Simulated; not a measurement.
**PPt: distorted cells**

Method: DFT PBE, scalar-relativistic, plane waves, PAW.

Settings: cutoff 420 eV, Γ-centred mesh 12×12×6 on the computed 4-atom cell, Gaussian smearing of 0.10 eV; no spin polarisation.

Reference cell:

```xyz
4
Lattice="3.7430 0.0000 0.0000 -1.8715 3.2416 0.0000 0.0000 0.0000 6.3537" Properties=species:S:1:pos:R:3 pbc="T T T"
P     1.8715    1.0805    3.1966
P     0.0000    2.1610    0.0197
Pt    1.8715    1.0805    5.5398
Pt    0.0000    2.1610    2.3630
```

Each variant moves atoms of this cell by the vectors given, if any (Å), and then applies a symmetric strain (tensor components, Cartesian axes). The reference cell isn't relaxed at this level. Energies are per atom at zero smearing, counted from the lowest variant. Pressure is positive in compression.

1. strain (xx yy zz yz xz xy, %) 2.10 0.76 2.48 2.95 0.21 -3.00; moves: P1 (-0.103, 0.005, 0.063); P2 (0.036, -0.049, -0.118); Pt3 (0.060, 0.020, 0.056); Pt4 (0.008, 0.023, -0.001)
2. strain (xx yy zz yz xz xy, %) 1.00 0.75 1.66 -1.00 0.10 -0.07; moves: P1 (-0.006, -0.099, -0.043); P2 (-0.034, -0.015, 0.034); Pt3 (0.059, -0.020, 0.048); Pt4 (-0.018, 0.134, -0.039)
3. strain (xx yy zz yz xz xy, %) 2.79 2.92 4.35 0.52 -0.55 0.44; moves: P1 (0.013, -0.011, 0.018); P2 (0.001, -0.009, 0.019); Pt3 (0.018, 0.019, -0.026); Pt4 (-0.032, 0.001, -0.011)
4. strain (xx yy zz yz xz xy, %) 5.21 5.21 3.71 0.00 0.00 0.00; moves: P1 (0.000, 0.000, -0.357); P2 (0.000, 0.000, 0.089); Pt3 (0.000, 0.000, 0.333); Pt4 (0.000, 0.000, -0.065)

Problem. Order the variants by energy, lowest first.

Solution. 1 (0.0 meV/atom), 3 (9.5 meV/atom), 2 (50.3 meV/atom), 4 (147.5 meV/atom).

Problem. Order them by pressure, highest first.

Solution. 2 (-0.41 GPa), 1 (-4.96 GPa), 4 (-5.84 GPa), 3 (-10.33 GPa).

Spin–orbit coupling is left out, which can shift energies with elements as heavy as these.

Run times: 4 timed runs behind this (PBE single point; inputs of 4 atoms) needed 11 to 37 s of wall time each, on one thread (processor not recorded). The program was a development build.
